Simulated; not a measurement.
According to the unnamed program at the PBEsol level (PAW), MoN in the NiAs type structure (P6_3/mmc) relaxes to a = 2.831 Å, c = 5.636 Å. Mo has 6 nearest neighbours from 2.16 Å (octahedral); N has 6 nearest neighbours from 2.16 Å (trigonal prismatic). Its formation energy from the elements is -0.59 eV/atom, with no fitted shifts.

Electronic character: metallic (no gap). Gap from PBEsol with spin–orbit coupling: none (metallic).

The bulk modulus is 377 GPa. The relaxed-ion elastic constants in GPa are C11 = 621, C12 = 223, C13 = 238, C33 = 827, C44 = 297. The elastic constants imply a Debye temperature near 791 K. The highest mode at Γ lies at 636 cm⁻¹.

The workflow started from a Materials Project entry (that database holds measured and hypothetical structures alike); the Crystallography Open Database copy checked does not list it. COD files the formula under space group No. 186. Its standing as an ambient phase is unchecked. Symmetry was held in the PBEsol relaxation; whether a distortion lowers the energy is not shown. The run is not spin-polarised. As this level gives no gap, shear constants depend on the k-mesh and smearing (Fermi–Dirac, 0.1 eV here). As this level gives no gap, phonon frequencies hold no LO–TO term and depend on the k-mesh and smearing (Fermi–Dirac, 0.1 eV here). On the denser mesh and wider smearing of the elastic run this cell carries a stress of 0.7 GPa. The references are the lowest solids computed at this level, not always the standard phases (solids in place of the gases). Scalar-relativistic: spin–orbit coupling is off unless named, which matters more the heavier the elements.

Potentials: the earlier of the program's two PAW sets. The files were generated under PBE; for other functionals the program regenerates the frozen cores, and for LDA and PBEsol the local potential too.
